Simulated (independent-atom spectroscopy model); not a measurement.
Simulated: specular X-ray reflectivity by Parratt recursion with Névot-Croce roughness and Henke factors; no beam divergence or background; θ is the grazing angle of incidence, not 2θ. Photon energy 17479.3 eV (λ = 0.7093 Å).

**Question.** A film of Hf lies on SiO₂ (density 2.2 g/cm³, roughness 0.14 nm). What thickness, density and surface roughness give this curve?

(θ (°), log₁₀ R): (0.080, -0.03), (0.110, -0.05), (0.140, -0.07), (0.170, -0.10), (0.200, -0.18), (0.230, -0.59), (0.260, -1.13), (0.290, -1.22), (0.320, -2.65), (0.350, -1.69), (0.380, -1.90), (0.410, -3.84), (0.440, -2.37), (0.470, -2.30), (0.500, -3.12), (0.530, -3.31), (0.560, -2.73), (0.590, -2.99), (0.620, -4.08), (0.650, -3.34), (0.680, -3.18), (0.710, -3.59), (0.740, -4.03), (0.770, -3.59), (0.800, -3.60), (0.830, -3.99), (0.860, -4.07), (0.890, -3.87), (0.920, -3.96), (0.950, -4.22), (0.980, -4.21), (1.010, -4.14), (1.040, -4.25), (1.070, -4.40), (1.100, -4.39), (1.130, -4.39), (1.160, -4.48), (1.190, -4.56), (1.220, -4.57), (1.250, -4.61), (1.280, -4.68), (1.310, -4.73), (1.340, -4.76), (1.370, -4.80), (1.400, -4.85), (1.430, -4.90), (1.460, -4.93), (1.490, -4.97), (1.520, -5.02), (1.550, -5.06)

**Answer.** The curve was made with thickness 17.4 nm, density 13.23 g/cm³ and roughness 0.75 nm. In a fit the fringe spacing fixes the thickness, the fringe contrast, and the critical angle where the film's is the higher one, the density, and the decay at high angle the roughness. Three successive clear minima on this grid, from 0.74° to 0.95°, give λ/(2Δsin θ) ≈ 19 nm without a refraction correction.
